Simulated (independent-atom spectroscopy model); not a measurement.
Calculated: angle-resolved photoelectron peak ratio of a uniform film on a substrate, with effective attenuation lengths from TPP-2M inelastic mean free paths (nominal band gaps) corrected for elastic scattering by the single-scattering albedo, Dirac-Hartree-Slater cross sections, magic-angle geometry in the dipole approximation. Angles are from the surface normal. Film La (5.91 g/cm³) on GaAs (5.32 g/cm³), photon energy 9251.7 eV, peaks La 2p3/2 (film) and As 2s (substrate).

Attenuation lengths: 5.23 nm for the film peak in the film, 9.89 nm for the substrate peak in the film and 11.0 nm in the substrate.

Task: The model is R = R∞·[1 − exp(−d/(L_f cos θ))]/exp(−d/(L_s cos θ)), with L_f and L_s the lengths of the film and substrate peaks in the film, and R∞ = 4.361 the ratio of the two bulk signals. How thick is the film?

| emission angle (°) | film/substrate ratio |
| --- | --- |
| 0 | 7.32 |
| 10 | 7.46 |
| 20 | 7.90 |
| 30 | 8.76 |
| 40 | 10.3 |
| 45 | 11.5 |
| 50 | 13.2 |
| 55 | 15.6 |

Result: d = 7.7 nm. At normal emission 1 − exp(−d/L_f) = 0.771 and exp(−d/L_s) = 0.459, which gives R ≈ 7.32.
